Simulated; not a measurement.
Cs₂CaBr₄:
Space group I4/mmm (No. 139); a = 5.6084 Å, b = 5.6084 Å, c = 17.7751 Å, α = 90.00°, β = 90.00°, γ = 90.00°

```csv
atom,site,symmetry,x,y,z
Cs,4e,4mm,0.0000,0.0000,0.3587
Ca,2a,4/mmm,0.0000,0.0000,0.0000
Br,4e,4mm,0.0000,0.0000,0.1602
Br,4c,mmm.,0.0000,0.5000,0.0000
```
(The calculation used a cell of 7 atoms; values per cell refer to that cell.)

Relaxed at zero pressure with the unnamed program at the PBEsol level (PAW).

Q: The volume is raised by 6 % and shape and atoms relax at that volume. What pressure results, and how do the axes share the change?

A: -0.8 GPa; a 1.9 %, b 1.9 %, c 2.2 %; the energy rises by 6 meV/atom.

Q: The gap sampled on the k-mesh is 4.38 eV before. And after?

A: 4.23 eV.

Q: Give the new structure.

A: 
Space group I4/mmm (No. 139); a = b = 5.7129 Å, c = 18.1586 Å, α = β = γ = 90.00°

```json
[
 {"atom": "Cs", "site": "4e", "symmetry": "4mm", "x": "0.0000", "y": "0.0000", "z": "0.3592"},
 {"atom": "Ca", "site": "2a", "symmetry": "4/mmm", "x": "0.0000", "y": "0.0000", "z": "0.0000"},
 {"atom": "Br", "site": "4e", "symmetry": "4mm", "x": "0.0000", "y": "0.0000", "z": "0.1577"},
 {"atom": "Br", "site": "4c", "symmetry": "mmm.", "x": "0.0000", "y": "0.5000", "z": "0.0000"}
]
```

The phase is kept; no other phase was compared at this pressure.

The first step of the workflow began from a Materials Project structure, measured or hypothetical; the Crystallography Open Database copy checked does not list it. Its standing as an ambient phase is unchecked. The cell was relaxed with PBEsol under the symmetry of its start; its stability against distortions is not shown here. Spin–orbit coupling is left out wherever it is not named.

Potentials: the later of the program's two PAW sets.
